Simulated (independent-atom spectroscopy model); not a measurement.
Simulated microprobe data: single-scattering Monte Carlo (8000 tracks, Dirac elastic cross sections, Joy-Luo stopping), k-ratios against notional pure-element standards, absorption on the way out, no fluorescence or Coster-Kronig feeding. H to Be give no line.

**Question.** At 20 keV and take-off angle 52.5° a compound of density 7.557 g/cm³ gives the k-ratios Ce Lα 0.488, Co Kα 0.221, Ge Lα 0.104. It holds only these elements. What is its simplest formula?

**Answer.** The composition follows by iterating the matrix correction: CeCoGe, with mass fractions Ce 51.6 %, Co 21.7 %, Ge 26.7 %. The matrix corrections, mass fraction over k-ratio, are Ce 1.06, Co 0.98, Ge 2.57; the escaping fractions of the generated X-rays are Ce 0.92, Co 0.91, Ge 0.25.

Run: 1.1 s of CPU time on 1 thread of Intel(R) Xeon(R) Processor @ 2.60GHz (shared host), peak memory 0.87 GiB. The time includes the standards where they had not yet been cached.
